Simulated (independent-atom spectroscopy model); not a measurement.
## Photoelectron survey of Be₅Pd

Material: Be₅Pd, density 4.714 g/cm³ (from a DFT-relaxed cell). Peak areas are calculated for a homogeneous solid (computed cross sections, dipole angular factors, TPP-2M paths, tabulated binding energies of the elements, no chemical shifts). The TPP-2M gap parameter is set to 0, which shortens the paths if the solid is an insulator. At this photon energy non-dipole terms are ignored and TPP-2M is extrapolated. Listed are full shells bound by more than 14 eV, with kinetic energy above 150 eV and area above 1 % of the strongest (a doublet is listed only if both partners pass the cuts on binding and kinetic energy, and then whole if its stronger partner passes 1 %); Auger lines and the 2s levels of N, O and F are left out, and shallow levels are bands in real solids.

Conditions: photon energy 5414.7 eV, 60° between source and analyser.

Peaks as binding energy (eV) (assignment, relative intensity): 50.9 (Pd 4p3/2, 4.5), 55.7 (Pd 4p1/2, 2.5), 87.1 (Pd 4s, 3.7), 111.5 (Be 1s, 1.2), 335.2 (Pd 3d5/2, 8.1), 340.5 (Pd 3d3/2, 5.8), 532.3 (Pd 3p3/2, 26.5), 559.9 (Pd 3p1/2, 14.6), 671.6 (Pd 3s, 17.6), 3173.0 (Pd 2p3/2, 100.0), 3330.0 (Pd 2p1/2, 52.4), 3604.0 (Pd 2s, 39.3).
